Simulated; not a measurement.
Question: Each is relaxed and computed with plane-wave PAW PBEsol. Which is the only one with a gap?
A) SiC, rock salt
B) TiC, rock salt
C) MgS, rock salt
D) GaP, rock salt

Answer: C, MgS, rock salt. MgS: gap 2.73 eV (indirect); SiC: metal; TiC: metal; GaP: metal. Typed or built starts, not in the databases checked: GaP, rock salt. Not the usual ambient phase: SiC, rock salt; GaP, rock salt. All cells were relaxed under the symmetry of their starts (and spin orders); stability against distortions was not tested throughout. Rows with no word on spin ran without spin polarisation. Scalar-relativistic: spin–orbit coupling is off unless named, which matters more the heavier the elements.

Potentials: the earlier of the program's two PAW sets. The files were generated under PBE; for other functionals the program regenerates the frozen cores, and for LDA and PBEsol the local potential too.
